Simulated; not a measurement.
## MoS2 with Zr replacing Mo, one structure, two calculations

Cell: a supercell of MoS2 (space group P6_3/mmc) built from an entry of the Crystallography Open Database (COD), with the ions relaxed around the defect (PBE).

Space group P-6m2 (No. 187); a = 9.5070, c = 12.3240 Å, γ = 120.00°.

| site | Wyckoff | site symmetry | x | y | z |
| --- | --- | --- | --- | --- | --- |
| Zr | 1a | -6m2 | 0.0000 | 0.0000 | 0.0000 |
| Mo2 | 6l | m.. | 0.0021 | 0.3377 | 0.0000 |
| Mo6 | 1c | -6m2 | 0.3333 | 0.6667 | 0.0000 |
| Mo8 | 1e | -6m2 | 0.6667 | 0.3333 | 0.0000 |
| Mo10 | 3k | mm2 | 0.1111 | 0.8889 | 0.5000 |
| Mo12 | 3k | mm2 | 0.1111 | 0.5556 | 0.5000 |
| Mo14 | 3k | mm2 | 0.4444 | 0.2222 | 0.5000 |
| S19 | 2g | 3m. | 0.0000 | 0.0000 | 0.3733 |
| S20 | 12o | 1 | 0.0000 | 0.3333 | 0.3733 |
| S24 | 2h | 3m. | 0.3333 | 0.6667 | 0.3733 |
| S26 | 2i | 3m. | 0.6667 | 0.3333 | 0.3733 |
| S28 | 6n | .m. | 0.1173 | 0.8827 | 0.8708 |
| S30 | 6n | .m. | 0.1121 | 0.5560 | 0.8731 |
| S32 | 6n | .m. | 0.4438 | 0.2219 | 0.8743 |

One atom of each set is listed.

First run. The numbers come from a DFT calculation (PBE, plane waves and PAW, scalar-relativistic, 420 eV cutoff, Γ-centred 3×3×2 k-points, Fermi–Dirac smearing 0.01 eV).

```csv
site,V_zz (10²¹ V/m²),η
Zr,-4.90,0.00
Mo2,-6.66,0.64
Mo6,-6.08,0.00
Mo8,-7.06,0.00
Mo10,-7.53,0.01
Mo12,-7.38,0.01
Mo14,-7.31,0.00
S19,-5.39,0.00
S20,-5.02,0.01
S24,-4.94,0.00
S26,-5.10,0.00
S28,-6.72,0.60
S30,-4.62,0.03
S32,-5.11,0.05
```

Second run. The same atoms and settings, except that the functional is r2SCAN and the cutoff is 500 eV.

Problem. What does the second run give?

Solution. 

```json
{"site": "Zr", "V_zz": "-4.83", "η": "0.00", "change of V_zz": "+0.07"}
{"site": "Mo2", "V_zz": "-6.75", "η": "0.59", "change of V_zz": "-0.09"}
{"site": "Mo6", "V_zz": "-6.07", "η": "0.00", "change of V_zz": "+0.01"}
{"site": "Mo8", "V_zz": "-7.09", "η": "0.00", "change of V_zz": "-0.03"}
{"site": "Mo10", "V_zz": "-7.62", "η": "0.01", "change of V_zz": "-0.09"}
{"site": "Mo12", "V_zz": "-7.48", "η": "0.01", "change of V_zz": "-0.10"}
{"site": "Mo14", "V_zz": "-7.41", "η": "0.00", "change of V_zz": "-0.10"}
{"site": "S19", "V_zz": "-5.46", "η": "0.00", "change of V_zz": "-0.07"}
{"site": "S20", "V_zz": "-5.11", "η": "0.01", "change of V_zz": "-0.09"}
{"site": "S24", "V_zz": "-5.04", "η": "0.00", "change of V_zz": "-0.10"}
{"site": "S26", "V_zz": "-5.19", "η": "0.00", "change of V_zz": "-0.09"}
{"site": "S28", "V_zz": "-6.53", "η": "0.65", "change of V_zz": "+0.19"}
{"site": "S30", "V_zz": "-4.66", "η": "0.02", "change of V_zz": "-0.04"}
{"site": "S32", "V_zz": "-5.19", "η": "0.05", "change of V_zz": "-0.08"}
```

The largest change of V_zz is on S28, from -6.72 to -6.53. In per cent, |V_zz| changes by -1 on Zr, 0 to +1 on Mo, -3 to +2 on S (all sites that start above 2).

The run isn't spin-polarised, and a state with spin may lie lower. The defect repeats with the cell of 54 atoms, so it feels its images: sites between two images don't show the values beside a lone defect, and zeros or small values of η there can come from the images' arrangement. Mo and S carry a gradient in the pure host already, so the values there aren't the defect's effect alone. The relaxation keeps the site symmetry -6m2 of the start, so the impurity can't leave its site; a distortion that would localise the partly filled state isn't explored. The defect cell has no gap above 0.1 eV on its mesh, so the values can hang on the smearing and the k-mesh. Without spin–orbit coupling (the program notes it for Mo and Zr) the gradients can shift by some per cent, and by up to a factor of two, as the program warns.

Timing: of two timed runs behind this (inputs of 54 atoms), the shorter needed 1.9 min of wall time and the longer 2.6 min, on 4 threads of Intel Xeon 6975P-C (Granite Rapids). Launch command: `dft run input.yaml --threads 4 --pin off --max-ram 8192MiB --backend cpu --events-out ev --progress --plain --runs-dir out`. The machines were shared, and the program was a development build.
